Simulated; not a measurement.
ZrZn across functionals

```
Zr Zn
1.0
     3.33600    0.00000    0.00000
     0.00000    3.33600    0.00000
     0.00000    0.00000    3.33600
Zr Zn
1 1
Direct
  0.50000 0.50000 0.50000
  0.00000 0.00000 0.00000
```

Atoms are numbered in the order listed.

The cell is COD entry 1540230, as deposited and not checked against the literature; nothing was relaxed.

One fixed cell is solved with several functionals by all-electron LAPW, scalar-relativistically. A positive pressure means that the functional wants a larger cell.

Numerical set-up: a Γ-centred 10×10×10 k mesh, Fermi–Dirac smearing of 0.08 eV, basis error target 0.5 meV/atom, no spin polarisation.

(1) Order the settings by the pressure that they give at this fixed cell, lowest first.
A. PBEsol
B. r²SCAN
C. PBE
D. LDA

Results:

(1) D (-7.60 GPa), A (-4.25 GPa), B (-1.23 GPa), C (0.26 GPa).

Run times: 4 timed runs behind this (inputs of 2 atoms) took 16 to 28 s of wall time each, on one thread of Arm Neoverse V1 or Intel Xeon Platinum 8581C (Emerald Rapids). The hosts were shared with other jobs. The program was a development build.
